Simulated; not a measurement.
Input and command of a calculation (plane waves; scalar-relativistic PAW potentials unless the input names others):

```yaml
crystal:
  lattice:
    - [0.0, -5.9639798983, 0.0]
    - [4.0490864802, -2.9819899491, -3.18932563]
    - [4.0490864802, -2.9819899491, 3.18932563]
  atoms:
    - { symbol: Yx, position: [0.5, 0.5016504504, 0.4983495496] }
    - { symbol: "Y", position: [1.0, 1.0016504504, -0.0016504504] }
    - { symbol: Ni, position: [0.75, 0.6320377368, 0.8679622632] }
    - { symbol: Ni, position: [0.25, 0.1320377368, 0.3679622632] }
    - { symbol: Si, position: [0.5605095513, 0.9466559064, 0.5533440936] }
    - { symbol: Si, position: [0.0605095513, 0.4466559064, 0.0533440936] }
    - { symbol: Si, position: [0.9394904487, 0.9466559064, 0.5533440936] }
    - { symbol: Si, position: [0.4394904487, 0.4466559064, 0.0533440936] }
basis:
  ecutwfc: 420
kpoints:
  mp_grid: { grid: [8, 8, 8] }
hamiltonian:
  xc: pbe
scf:
  occupations: { method: gaussian, width: 0.1 }
  max_iter: 60
output:
  forces: true
  eigenvalues: true
  stress: true
relax:
  adjacent_minimum: "off"
  f_tol: 0.015
  max_steps: 60
  cell: { stress_tol: 0.15 }
```

```bash
dft run input.yaml --threads 1 --pin off --max-ram 2560MiB --backend cpu --events-out ev --progress --plain --runs-dir out
```

**Question.** What is wrong with this input?

**Answer.** The program refuses it, because of an unknown element (crystal.atoms[0].symbol: "Y" → "Yx"). With the sound run's settings it is accepted.

Abridged log:
```
Error: YAML parse error: error: line 7 column 17: `Yx` is not an element symbol (H … Og, case-exact)
 --> <input>:7:17
  |
5 |     - [4.0490864802, -2.9819899491, 3.18932563]
6 |   atoms:
7 |     - { symbol: Yx, position: [0.5, 0.5016504504, 0.4983495496] }
  |                 ^ `Yx` is not an element symbol (H … Og, case-exact)
8 |     - { symbol: "Y", position: [1.0, 1.0016504504, -0.0016504504] }
9 |     - { symbol: Ni, position: [0.75, 0.6320377368, 0.8679622632] }
  |
```